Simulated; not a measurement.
Input file of a DFT run on PaS with the program:

```yaml
crystal:
  lattice:
    - [3.3884405315, 0.0, 0.0]
    - [0.0, 3.3884405315, 0.0]
    - [0.0, 0.0, 3.3884405315]
  atoms:
    - { symbol: Pa, position: [0.0, 0.0, 0.0], spin: 0.61 }
    - { symbol: S, position: [0.5, 0.5, 0.5] }
basis:
  ecutwfc: 420
  ecutrho_ratio: 4
kpoints:
  mp_grid: { grid: [6, 6, 6] }
hamiltonian:
  xc: pbesol
scf:
  occupations: { method: gaussian, width: 0.05 }
output:
  forces: true
  stress: true
  eigenvalues: true
  populations: true
magnetization:
  spin_polarized: true
```

Launched as:
```sh
dft run input.yaml --threads 4 --pin off --max-ram 8192MiB --backend cpu --events-out ev --progress --plain --runs-dir out
```

This is a trial structure: such lanthanide and actinide compounds mostly take the rock-salt structure.

The output:

```
band count auto-derived: 19 (N_el = 19.0; filled up to band 10; 14 by the electrons, moments and atoms)
Pseudopotentials: kind: paw
Pseudopotential: Pa, paw, valence charge 13, recommended cutoff 420 eV (normal), Pa.paw
Pseudopotential: S, paw, valence charge 6, recommended cutoff 420 eV (normal), S.paw
Crystal: 2 atoms, lattice volume = 38.904 Å³
Basis set: ecut = 420 eV, 751 PW (Γ), exchange–correlation on 48×48×48 points (8 copies of the dense FFT grid, shifted against one another)
Bands: 19, of which v1, the nominal top of the filled ones, is band 10 counted from 1 (9 counted from 0)
Symmetry: 48 space group operations
Space group: Pm-3m (ITA 221), of the structure as read, at distance tolerance 3.4e-5 Å
Magnetic group: BNS 221.92 (UNI 1594), of the structure as read, at distance tolerance 3.4e-5 Å
k-points: 20 of 216
Initial density: superposition of atomic densities (chi_scale 0.1, normalization cell, long waves kept (reshape's long-wave potential 0.00 eV rms))
Starting moments: Σ|m| = 0.61 μB on 1 of 2 sites
Initial wavefunctions: pseudopotential atomic-orbital guess
Functional: x = pbesol(κ = 0.804, μ = 0.12346), c = pbesol(β = 0.046)
```

SCF trace (energy estimate counted from the last row):
```
iteration  ΔE (eV)  density residual (eV)  M (μB)
        1   -0.349                 1.11e0   0.687
        2   -0.154                5.23e-1   0.685
        3    0.008                8.25e-3   0.621
        4  1.8e-03                7.13e-4   0.591
        5  1.2e-03                6.80e-4   0.587
        6  5.8e-04                3.01e-4   0.584
        7  1.1e-04                4.55e-5   0.581
        8  1.1e-05                4.31e-6   0.581
        9  1.0e-06                3.71e-7   0.584
       10    0.000                1.60e-8   0.586
       11    0.000               9.54e-10   0.586
       12    0.000               1.13e-10   0.587
```

```
SCF 1 converged in 12 iterations: F = -14354.319186 eV  dr2 = 1.13e-10
SCF converged after 12 iterations
Magnetization: 0.5866 μB (9.7933 up, 9.2067 down)
Absolute magnetization: 0.5987 μB (∫|ρ↑−ρ↓|, with the PAW one-centre terms)
Per-site moments (μB) at R_I (Å): [(0.44569, 1.21047), (0.00275, 1.21047)]
Free energy (F): -14354.319186 eV
E sigma→0 (E₀):  -14354.316569 eV
Entropy (-TS):   -0.005235 eV (-2.617 meV/atom)
Fermi energy:    17.692029 eV
--- Per-component energies (eV) ---
  E_band       = 77.789534
  E_kinetic    = 359.312380
  E_local      = -346.538925  (includes V_loc(G=0)·N_el)
  E_nonlocal   = 222.273590
  E_hartree    = 110.282312
  E_xc         = -331.787348
  E_vxc        = -268.484277  (∫ρ·V_xc dr)
  E_paw        = -12866.364128  (= ΣΔE_a)
  E_vpaw       = -109.338063  (= ΣTr[D̂ρ^β])
  E_aug_tail   = 0.000005  (compensation charges beyond the density's cutoff)
  E_ewald      = -1501.711550
  E_core_change = 0.219712  (= ΣΔE_core)
  E_smearing   = -0.005235  (= −TS)
--- Forces (eV/Å), atoms counted from 1 ---
  atom   1  Pa     0.00000000     0.00000000     0.00000000
  atom   2  S      0.00000000     0.00000000     0.00000000
--- Stress (GPa, compression-positive) ---
       -4.250302       0.000000       0.000000
        0.000000      -4.250302       0.000000
        0.000000       0.000000      -4.250302
  P = ⅓ Tr σ = -4.2503 GPa (-42.503 kbar)
--- Löwdin populations: 2 sites ---
  site symbol       q [e]    m [muB]
     0     Pa     13.2883     0.5939
     1      S      5.6338    -0.0124
```

In short (PBEsol): pressure -4.3 GPa, gap on the mesh zero (metallic), site spin moments Pa 0.45 μB.

It took about 4 core-seconds on a shared host.

Absolute energies hang on the potentials; compare differences alone.

Spin–orbit coupling, which matters for such heavy elements, is left out. Site moments are of spin, integrated over atomic spheres. No antiparallel order was tried. The k-mesh is coarse, so small energy differences aren't converged.
